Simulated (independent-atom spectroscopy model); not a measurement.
Simulated ion backscattering from a thin film (Rutherford cross sections with L'Ecuyer screening, mean atomic weights, no energy loss or resonances); ideal resolution, and atoms about as light as the ion give no peak. Conditions: 2.3 MeV ⁴He ions, scattering angle 150°.

Question: Which composition gives this spectrum?

```
energy (keV)  relative intensity
         885                 6.9
        1784                29.1
        2028               100.0
```

In this model the signal per atom, relative to the largest, is 0.0231 for the peak at 885, 0.291 for the peak at 1784, 1.00 for the peak at 2028.

A. CoSnO₃
B. Co₂Sn₂O₃
C. Co₂SnO₄
D. Co₃SnO₈

Answer: A. Assignments: 885 O, 1784 Co, 2028 Sn. Intensity over signal per atom gives O 6.9/0.0231 ≈ 300, Co 29.1/0.291 ≈ 100, Sn 100.0/1.00 ≈ 100, in the ratio 3 : 1 : 1.
